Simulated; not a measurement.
Input deck for the program, then the block of the output on the nuclei.

The cell is a Materials Project structure (computed, not necessarily an observed phase), taken as it stands.

```yaml
crystal:
  lattice:
    - [5.963599775, 0.0, 0.0]
    - [-2.9817998875, 5.1646289031, 0.0]
    - [0.0, 0.0, 15.559775001]
  atoms:
    - { symbol: Ba, position: [0.0, 0.0, 0.380871] }
    - { symbol: Ba, position: [0.0, 0.0, 0.787246] }
    - { symbol: Ba, position: [0.3333333333, 0.6666666667, 0.640524] }
    - { symbol: Ba, position: [0.3333333333, 0.6666666667, 0.918687] }
    - { symbol: Ba, position: [0.0, 0.0, 0.035941] }
    - { symbol: Ba, position: [0.3333333333, 0.6666666667, 0.207197] }
    - { symbol: Li, position: [0.0, 0.0, 0.209443] }
    - { symbol: Nb, position: [0.6666666667, 0.3333333333, 0.817329] }
    - { symbol: Nb, position: [0.6666666667, 0.3333333333, 0.182869] }
    - { symbol: Ir, position: [0.6666666667, 0.3333333333, 0.001057] }
    - { symbol: Cl, position: [0.3333333333, 0.6666666667, 0.425285] }
    - { symbol: Cl, position: [0.0, 0.0, 0.581633] }
    - { symbol: O, position: [0.821568, 0.643136, 0.912971] }
    - { symbol: O, position: [0.993644, 0.496822, 0.759014] }
    - { symbol: O, position: [0.8306705, 0.661341, 0.246937] }
    - { symbol: O, position: [0.503178, 0.006356, 0.759014] }
    - { symbol: O, position: [0.503178, 0.496822, 0.759014] }
    - { symbol: O, position: [0.5149385, 0.029877, 0.088329] }
    - { symbol: O, position: [0.8306705, 0.1693295, 0.246937] }
    - { symbol: O, position: [0.970123, 0.4850615, 0.088329] }
    - { symbol: O, position: [0.5149385, 0.4850615, 0.088329] }
    - { symbol: O, position: [0.356864, 0.178432, 0.912971] }
    - { symbol: O, position: [0.338659, 0.1693295, 0.246937] }
    - { symbol: O, position: [0.821568, 0.178432, 0.912971] }
kpoints:
  mp_grid: { grid: [5, 5, 2] }
scf:
  occupations: { method: fermi_dirac, width: 0.02 }
hamiltonian:
  xc: r2scan
  pseudopotentials: { kind: paw }
output:
  forces: true
  stress: true
  populations: true
  efg:
    quadrupole_moments_barn:
      Ba: 0.236
      Li: -0.0401
      Nb: -0.32
      Ir: 0.751
      Cl: -0.08112
      O: -0.02558
    contact_densities: true
```

```sh
dft run input.yaml --threads 2 --pin off --max-ram 5120MiB --backend cpu --events-out ev --progress --plain --runs-dir out
```

Of the output, the block on the nuclei alone is shown; the set-up, the SCF iterations, energies, forces and stress are cut. One atom of each set with nearly equal values is shown.

```
--- PAW observables at the nuclei: V_zz in 10²¹ V/m², potentials from the cell's mean, atoms counted from 1 ---
  atom   1  Ba V_zz =   -13.644362   η = 0.0000   by run symmetry: allowed   C_q = -77.8609 MHz
            electrostatic potential = -9620.766325 V   contact ρ = 2064263.691032 e/Å³
  atom   2  Ba V_zz =    +0.284092   η = 0.0000   by run symmetry: allowed   C_q = +1.6212 MHz
            electrostatic potential = -9622.218178 V   contact ρ = 2064265.804697 e/Å³
  atom   3  Ba V_zz =   -15.970250   η = 0.0000   by run symmetry: allowed   C_q = -91.1335 MHz
            electrostatic potential = -9621.596766 V   contact ρ = 2064269.202928 e/Å³
  atom   4  Ba V_zz =    +4.939294   η = 0.0000   by run symmetry: allowed   C_q = +28.1859 MHz
            electrostatic potential = -9621.923692 V   contact ρ = 2064261.705403 e/Å³
  atom   5  Ba V_zz =   +11.238123   η = 0.0000   by run symmetry: allowed   C_q = +64.1298 MHz
            electrostatic potential = -9622.091803 V   contact ρ = 2064267.939185 e/Å³
  atom   6  Ba V_zz =    -0.637113   η = 0.0000   by run symmetry: allowed   C_q = -3.6357 MHz
            electrostatic potential = -9622.421339 V   contact ρ = 2064266.355428 e/Å³
  atom   7  Li V_zz =    +0.686770   η = 0.0000   by run symmetry: allowed   C_q = -0.6659 MHz
            electrostatic potential = -172.331941 V   contact ρ = 94.382964 e/Å³
  atom   8  Nb V_zz =    +2.783371   η = 0.0000   by run symmetry: allowed   C_q = -21.5365 MHz
            electrostatic potential = -6132.373680 V   contact ρ = 540543.350114 e/Å³
  atom   9  Nb V_zz =    -0.708181   η = 0.0000   by run symmetry: allowed   C_q = +5.4796 MHz
            electrostatic potential = -6132.007849 V   contact ρ = 540542.015930 e/Å³
  atom  10  Ir V_zz =    +6.287691   η = 0.0000   by run symmetry: allowed   C_q = +114.1788 MHz
            electrostatic potential = -15777.407177 V   contact ρ = 11160972.696401 e/Å³
  atom  11  Cl V_zz =    -0.837038   η = 0.0000   by run symmetry: allowed   C_q = +1.6418 MHz
            electrostatic potential = -1777.334638 V   contact ρ = 24059.739127 e/Å³
  atom  12  Cl V_zz =    -0.052975   η = 0.0000   by run symmetry: allowed   C_q = +0.1039 MHz
            electrostatic potential = -1777.244861 V   contact ρ = 24059.636937 e/Å³
  atom  13  O  V_zz =    +7.399314   η = 0.3105   by run symmetry: allowed   C_q = -4.5766 MHz
            electrostatic potential = -624.342205 V   contact ρ = 2152.389883 e/Å³
  atom  14  O  V_zz =    -2.015711   η = 0.6076   by run symmetry: allowed   C_q = +1.2468 MHz
            electrostatic potential = -624.460564 V   contact ρ = 2153.113499 e/Å³
  atom  15  O  V_zz =    -2.122850   η = 0.1239   by run symmetry: allowed   C_q = +1.3130 MHz
            electrostatic potential = -624.364665 V   contact ρ = 2152.406999 e/Å³
  atom  18  O  V_zz =    +7.829852   η = 0.3243   by run symmetry: allowed   C_q = -4.8429 MHz
            electrostatic potential = -624.411441 V   contact ρ = 2152.793387 e/Å³
```

Hardware: 2 threads of Intel Xeon Processor @ 2.50GHz (Skylake/Cascade Lake) (x86_64; 62 cores open to the job, memory cap 5.0 GiB, no GPU), a shared host with a load of 0.8 a core. Wall time 3.7 min, CPU time 6.1 min, peak memory 2.2 GiB.

The largest force is 0.8 eV/Å, so the atoms aren't at the calculated equilibrium and relaxing them would move these values. Spin–orbit coupling is left out, which by the program's warning shifts gradients at and beside heavy atoms such as Ir by some per cent, and by up to a factor of two. With these PAW files V_zz is typically within 2 to 3 % of all-electron values, but misses above 10 % occur on Li.
